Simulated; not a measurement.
FeNi as a host for H

All numbers below come from an electronic-structure code, DFT PBE, scalar-relativistic, plane waves, PAW.

Settings: cutoff 420 eV, Γ-centred mesh 14×14×10 on the computed 2-atom cell, Gaussian smearing of 0.10 eV; collinear spin from starting moments 2.99 0.78 μB for the host; each changed cell takes a mesh and smearing chosen by its own gap and starts from the host's moments or customary ones, or runs without spin. Cells and atoms are relaxed to the nearest stationary point that keeps the symmetry of their start (forces under 0.02 to 0.04 eV/Å, stress under 0.1 to 0.2 GPa); energies are at zero smearing, without zero-point or thermal terms.

Relaxed host (gap on the mesh 0 eV):

```yaml
crystal:
  lattice:
    - [2.51277, 0.00000, 0.00000]
    - [0.00000, 2.51277, 0.00000]
    - [0.00000, 0.00000, 3.58014]
  atoms:
    - { symbol: Fe, position: [0.00000, 0.00000, 0.00000] }
    - { symbol: Ni, position: [0.50000, 0.50000, 0.50000] }
```

Cases: (1) 1 H in a 1×1×1 repeat of the cell, at (0.000 0.000 0.500) in fractions of that repeat, 1.78 Å from the nearest atom of the relaxed host; (2) 1 H in a 1×1×1 repeat of the cell, at (0.500 0.500 0.000) in fractions of that repeat, 1.78 Å from the nearest atom of the relaxed host; (3) 1 H in a 2×2×1 repeat of the cell, at (0.000 0.000 0.500) in fractions of that repeat, 1.78 Å from the nearest atom of the relaxed host; (4) 1 H in a 2×2×1 repeat of the cell, at (0.250 0.250 0.000) in fractions of that repeat, 1.78 Å from the nearest atom of the relaxed host.

Problem. Give the energy per H taken from half an H2 molecule (negative: uptake is favourable), the swelling and the final surroundings.

Solution.
```
case formula energy per H (eV)  ΔV (%) principal strains (%) nearest host atoms of the first H  moment (μB/cell)
   1    FeNiH               0.20   +10.4         +9.5 +0.4 +0.4               6 (FeNi) from 1.78 Å               3.0
   2    FeNiH               0.15    +9.0         +3.2 +3.2 +2.4               6 (FeNi) from 1.83 Å               3.0
   3  Fe4Ni4H               0.12    +2.6           +2.6 0.0 0.0               6 (FeNi) from 1.80 Å              12.9
   4  Fe4Ni4H               0.07    +2.4         +1.0 +1.0 +0.4               6 (FeNi) from 1.80 Å              12.9
```

Each ion keeps what symmetry its start has, so a lower place off a symmetric site can be missed, above all for H.

Relaxed structure of case 4, the lowest per ion:

```
Fe Ni H
1.0
     5.07556    0.00000    0.00000
     0.00000    5.07556    0.00000
     0.00000    0.00000    3.59516
Fe Ni H
4 4 1
Direct
  0.99441 0.99441 0.00000
  0.99441 0.50559 0.00000
  0.50559 0.99441 0.00000
  0.50559 0.50559 0.00000
  0.25000 0.25000 0.50000
  0.25000 0.75000 0.50000
  0.75000 0.25000 0.50000
  0.75000 0.75000 0.50000
  0.25000 0.25000 0.00000
```

Only parallel moments were tried here.

Cost: 5 runs of about 16 core-minutes in all, on Arm Neoverse V1 (shared hosts).